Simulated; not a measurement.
Here is the system:

MgAlF$_{5}$:
```xyz
7
Lattice="-1.7574 3.0631 3.6737 1.7574 -3.0631 3.6737 1.7574 3.0631 -3.6737" Properties=species:S:1:pos:R:3 pbc="T T T"
Mg     0.0000     0.0000     0.0000
Al     0.0000     0.0000     3.6737
F      0.0000     0.0000     1.8924
F      0.0000     0.0000     5.4551
F      0.0000     3.0631     0.0000
F      1.7574     1.2382     0.0000
F      0.0000     1.8249     3.6737
```

This is the r²SCAN-relaxed structure.

### Question
All from r²SCAN (plane waves, PAW), unless another level is named. Give the Bader charges.

### Answer
Mg +1.81, Al +2.65, F -0.90 to -0.89 e.

Space group Immm. The workflow started from an entry of the Crystallography Open Database (COD). Whether it is the stable phase at ambient conditions was not checked. The cell was relaxed with r²SCAN under the symmetry of its start; its stability against distortions is not shown here.

Potentials: the later of the program's two PAW sets.
